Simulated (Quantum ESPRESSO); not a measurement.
**Electric field gradients in BaBrF (changed cell)**

```xyz
6
Lattice="4.5399 0.0000 0.0000 0.0000 4.5399 0.0000 0.0000 0.0000 7.4954" Properties=species:S:1:pos:R:3 pbc="T T T"
Ba     0.0000     2.2700     6.0591
Ba     2.2700     0.0000     1.4363
Br     2.2700     0.0000     4.9091
Br     0.0000     2.2700     2.5863
F      2.2700     2.2700     0.0000
F      0.0000     0.0000     0.0000
```
The cell was made here from a computed Materials Project entry: Br3 and its equivalents moved by 0.04 Å along (0.00, 0.00, 1.00), space group kept. The parent is BaBrF in P4/nmm; whether this form has been observed was not checked. Stability against distortions was not tested.

Principal values are ordered |Vxx| ≤ |Vyy| ≤ |Vzz|, η = (Vxx − Vyy)/Vzz, and C_Q = eQVzz/h is given by its size. Cores are frozen. Against all-electron runs on small test molecules, this scheme's |Vzz| missed by −5 % on Br, −6 to +4 % (−29 % in KF) on F. Ba had no test against all-electron runs. Spin–orbit coupling is left out, a limit on Ba.

Quadrupole moments taken as inputs (sizes, barn, from the tables of PySCF and pymatgen): ¹³⁷Ba 0.245, ⁷⁹Br 0.313.

What do the calculations give at each independent site (field gradients by PBE PAW (JTH datasets; density from pw.x of a modified build of Quantum ESPRESSO, gradients reconstructed from it by a script), 22.5 Ha, k-mesh 5×5×3 through Γ)?


```json
[
 {"site": "Ba (atoms 1, 2)", "site symmetry": "4mm", "Vzz (10²¹ V/m²)": "3.48", "η_Q": "0.00", "∣C_Q∣ (MHz)": "20.6 (¹³⁷Ba)"},
 {"site": "Br (atoms 3, 4)", "site symmetry": "4mm", "Vzz (10²¹ V/m²)": "-2.02", "η_Q": "0.00", "∣C_Q∣ (MHz)": "15.3 (⁷⁹Br)"},
 {"site": "F (atoms 5, 6)", "site symmetry": "-4m2", "Vzz (10²¹ V/m²)": "-0.31", "η_Q": "0.00", "∣C_Q∣ (MHz)": "–"}
]
```
